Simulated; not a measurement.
Si2Rh in space group P6/mmm (No. 191; Rh on 1a, Si on 2d) at seven volumes, PBE (plane waves, PAW), shape and atoms relaxed at each. One row is withheld.

```tsv
V (Å³/atom)	P (GPa)
12.652	18.15
13.070	10.96
13.487	4.95
13.904	0.00
14.321	-4.15
14.738	-7.63
15.155	?
```

Problem. Fit the shown pressures and predict the withheld one.

Solution. P = (3/2)B₀(x^(7/2) − x^(5/2))[1 + (3/4)(B′ − 4)(x − 1)] with x = (V₀/V)^(2/3). Least squares on the six rows gives V₀ = 13.903 Å³/atom, B₀ = 151 GPa, B′ = 5.07. At V = 15.155, x = 0.9441 and P = -10.47 GPa. The run itself gave -10.49 GPa.

A made-up cell: these elements were put on the sites of a structure type; neither database checked (COD, Materials Project) lists it. Whether it is the stable phase at ambient conditions was not checked. Symmetry was held in the PBE relaxation; its stability against distortions is not shown here. The run is not spin-polarised.

Potentials: the later of the program's two PAW sets.
